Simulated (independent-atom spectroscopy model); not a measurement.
## RbCo₂As₂: ion backscattering

Material: RbCo₂As₂, density 5.819 g/cm³ (from a DFT-relaxed cell). Calculated for a thin film: kinematic factor at the mean atomic weight, Rutherford cross section in the laboratory frame with L'Ecuyer screening, area = atoms × cross section. Energy loss, isotope splitting and nuclear resonances are left out, resolution is ideal, and atoms about as light as the ion give no peak.

Input settings:

```yaml
task: "rbs"
elements: ["Rb", "Co", "As"]
counts: [1, 2, 2]
density: 5.819   # g/cm^3
ion: "He"
ion_energy: 2.0   # MeV
scattering_angle: 170   # deg
```

Conditions: 2 MeV ⁴He ions, scattering angle 170°.

```
energy (keV)  assignment  relative intensity  kinematic factor  cross section (b/sr)
        1527          Co                66.8            0.7634                 0.947
        1617          As               100.0            0.8087                  1.42
        1660          Rb                62.9            0.8302                  1.78
```

**Question.** How do the shares of the listed intensity compare with the atomic fractions?

**Answer.** As: 43.5 % of the intensity, 40.0 % of the atoms; Co: 29.1 % of the intensity, 40.0 % of the atoms; Rb: 27.4 % of the intensity, 20.0 % of the atoms. The Rutherford cross section grows roughly as Z².
